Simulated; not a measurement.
Ta2O5:
```cif
data_O10Ta4
_chemical_formula_sum 'Ta4 O10'
_space_group_name_H-M_alt 'Pmmn :1'
_space_group_IT_number 59
_space_group_name_Hall 'P 2 2ab -1ab'
_cell_length_a 3.81018
_cell_length_b 12.91913
_cell_length_c 3.83715
_cell_angle_alpha 90.000
_cell_angle_beta 90.000
_cell_angle_gamma 90.000
loop_
_space_group_symop_operation_xyz
  'x, y, z'
  '-x, -y, z'
  'x+1/2, -y+1/2, -z'
  '-x+1/2, y+1/2, -z'
  '-x+1/2, -y+1/2, -z'
  'x+1/2, y+1/2, -z'
  '-x, y, z'
  'x, -y, z'
loop_
_atom_site_label
_atom_site_type_symbol
_atom_site_symmetry_multiplicity
_atom_site_Wyckoff_symbol
_atom_site_fract_x
_atom_site_fract_y
_atom_site_fract_z
_atom_site_occupancy
Ta1 Ta 4 e 0.00000 0.14620 0.00209 1
O1 O 4 e 0.50000 0.18535 0.00018 1
O2 O 4 e 0.00000 0.15032 0.50079 1
O3 O 2 a 0.00000 0.00000 0.00044 1
```

Relaxed at zero pressure with plane-wave PAW LDA.

**Question.** The volume is raised by 3 % and shape and atoms relax at that volume. What pressure results, and how do the axes share the change?

**Answer.** -6.4 GPa; a 1.0 %, b 0.9 %, c 1.1 %; the energy rises by 8 meV/atom.

**Question.** Give the new structure.

**Answer.** 
Space group Pmmn, origin choice 1 (No. 59); a = 3.849 Å, b = 13.032 Å, c = 3.878 Å, α = β = γ = 90.00°

```json
[
 {"atom": "Ta", "site": "4e", "symmetry": "m..", "x": "0.0000", "y": "0.1462", "z": "0.0226"},
 {"atom": "O", "site": "4e", "symmetry": "m..", "x": "0.5000", "y": "0.1857", "z": "0.0022"},
 {"atom": "O", "site": "4e", "symmetry": "m..", "x": "0.0000", "y": "0.1494", "z": "0.5063"},
 {"atom": "O", "site": "2a", "symmetry": "mm2", "x": "0.0000", "y": "0.0000", "z": "0.0046"}
]
```

The space group was held during the relaxation, and within it Ta moves off the plane z = 0 (z from 0.002 to 0.023); no other phase was compared at this pressure.

The first step of the workflow began from a Materials Project structure, measured or hypothetical; the Crystallography Open Database copy checked does not list it. COD files the formula under space group No. 49. Its standing as an ambient phase is unchecked. The cell at zero pressure is almost of space group Cmmm, so its lower symmetry may be a remainder of the relaxation; in the expanded cell the distortion is clearly larger. The cell was relaxed with LDA under the symmetry of its start; its stability against distortions is not shown here. No spin polarisation was allowed. Spin–orbit coupling is left out wherever it is not named.

Potentials: the later of the program's two PAW sets.
